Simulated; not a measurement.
The relaxed structure here is a generated cell of ZnSe: the first start was made by placing the elements on the sites of a structure type, and the end was not matched to a known phase here, so it may be hypothetical. Known forms of ZnSe include space group No. 216.

One stationary structure of ZnSe. Space group P-6m2 (No. 187), AFLOW prototype AB_hP2_187_d_a (B_h, as in WC). All values below come from r2SCAN (plane waves to 500 eV, PAW, scalar-relativistic).

```cif
data_SeZn
_chemical_formula_sum 'Zn1 Se1'
_space_group_name_H-M_alt 'P 1'
_space_group_IT_number 1
_cell_length_a 3.69781
_cell_length_b 3.69781
_cell_length_c 3.31197
_cell_angle_alpha 90.000
_cell_angle_beta 90.000
_cell_angle_gamma 120.000
loop_
_space_group_symop_operation_xyz
  'x, y, z'
loop_
_atom_site_label
_atom_site_type_symbol
_atom_site_fract_x
_atom_site_fract_y
_atom_site_fract_z
_atom_site_occupancy
Zn1 Zn 0.00000 0.00000 0.00000 1
Se1 Se 0.33333 0.66667 0.50000 1
```

```yaml
volume_per_atom: 19.61 Å³
band_gap: no gap (metallic)
Density of states at the Fermi level: about 0.37 states/eV/atom (0.05 eV Fermi–Dirac broadening, 15×15×14 k-mesh)
shortest_distances: Se–Zn 2.70 Å; Zn–Zn 3.31 Å; Se–Se 3.31 Å
k-mesh: 15×15×14
```

Band energies at high-symmetry points (eV from the Fermi level; labels of this space group; no spin-orbit coupling), from −5 eV up to 1.3 eV:

| point | energies |
|---|---|
| Γ | -0.93 -0.85 -0.85 0.32 |
| M | -2.43 0.44 |
| K | -4.66 0.64 |
| A | 0.11 0.11 |
| L | -4.79 -4.20 -0.97 -0.51 |
| H | -4.35 -3.98 -2.08 -0.67 |

No spin polarisation in the result.

The run could not lose the symmetry of its start: the end is stationary, and may be a saddle point rather than a minimum.

All atoms sit on sites fixed by symmetry, so only the cell could relax.
